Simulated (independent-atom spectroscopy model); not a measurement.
Calculated for a thin film: kinematic factor at the mean atomic weight, Rutherford cross section in the laboratory frame with L'Ecuyer screening, area = atoms × cross section. Energy loss, isotope splitting and nuclear resonances are left out, resolution is ideal, and atoms about as light as the ion give no peak. Conditions: 0.2 MeV ¹H ions, scattering angle 170°.

Task: Which composition gives this spectrum?

```tsv
energy (keV)	relative intensity
176.5	31.2
185.2	11.6
191.6	100.0
```

In this model the signal per atom, relative to the largest, is 0.156 for the peak at 176.5, 0.349 for the peak at 185.2, 1.00 for the peak at 191.6.

A. Nb₃CrS₆
B. Nb₄CrS₈
C. NbCr₃S₈
D. NbCrS₅

Result: A. Assignments: 176.5 S, 185.2 Cr, 191.6 Nb. Intensity over signal per atom gives S 31.2/0.156 ≈ 200, Cr 11.6/0.349 ≈ 33, Nb 100.0/1.00 ≈ 100, in the ratio 6 : 1 : 3.
